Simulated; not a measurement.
# CdTe, first-principles data

CdTe:
```cif
data_Cd4Te4
_chemical_formula_sum 'Cd4 Te4'
_space_group_name_H-M_alt 'Fm-3m'
_space_group_IT_number 225
_space_group_name_Hall '-F 4 2 3'
_cell_length_a 5.99763
_cell_length_b 5.99763
_cell_length_c 5.99763
_cell_angle_alpha 90.000
_cell_angle_beta 90.000
_cell_angle_gamma 90.000
loop_
_atom_site_label
_atom_site_type_symbol
_atom_site_symmetry_multiplicity
_atom_site_Wyckoff_symbol
_atom_site_fract_x
_atom_site_fract_y
_atom_site_fract_z
_atom_site_occupancy
Cd1 Cd 4 a 0.00000 0.00000 0.00000 1
Te1 Te 4 b 0.50000 0.50000 0.50000 1
```
(The calculation used a cell of 2 atoms; values per cell refer to that cell.)

Space group Fm-3m (No. 225), rock salt; conventional cell a = b = c = 5.9976 Å, α = β = γ = 90.00°.

Method: PBEsol in a plane-wave PAW code. The cell and atoms are relaxed at this level. Other levels are named where they apply.

Cell and energy:

```json
{
 "volume_per_atom": "26.97 Å³",
 "density": "7.39 g/cm³",
 "Formation energy from the elements (no fitted shifts)": "-0.26 eV/atom"
}
```

Electronic structure:

```json
{
  "electronic_character": "metallic (no gap)",
  "Density of states at the Fermi level": "0.58 states/eV per atom (mean over ±0.08 eV)",
  "Gap with spin–orbit coupling": "none (metallic)"
}
```

Mechanics:

```json
{
  "Bulk modulus (Birch–Murnaghan fit)": "56.1 GPa",
  "Pressure derivative B′": "4.9",
  "Elastic constants (relaxed ions, GPa)": "C11 = 103, C12 = 33.3, C44 = 17.0",
  "mechanical_stability": "stable (all eigenvalues of C positive)",
  "hill_bulk_and_shear_moduli": "56.4 and 22.7 GPa",
  "Young's modulus": "60.0 GPa",
  "Poisson's ratio": "0.32",
  "debye_temperature_from_the_elastic_constants": "195 K"
}
```

This is a known high-pressure phase of the composition, computed here at zero pressure and temperature. The PBEsol relaxation kept the symmetry of its start; its stability against distortions is not shown here. As this level gives no gap, shear constants depend on the k-mesh and smearing (Fermi–Dirac, 0.1 eV here). The references are the lowest solids computed at this level, not always the standard phases. Spin–orbit coupling is left out wherever it is not named.

Potentials: the earlier of the program's two PAW sets. The files were generated under PBE; for other functionals the program regenerates the frozen cores, and for LDA and PBEsol the local potential too.
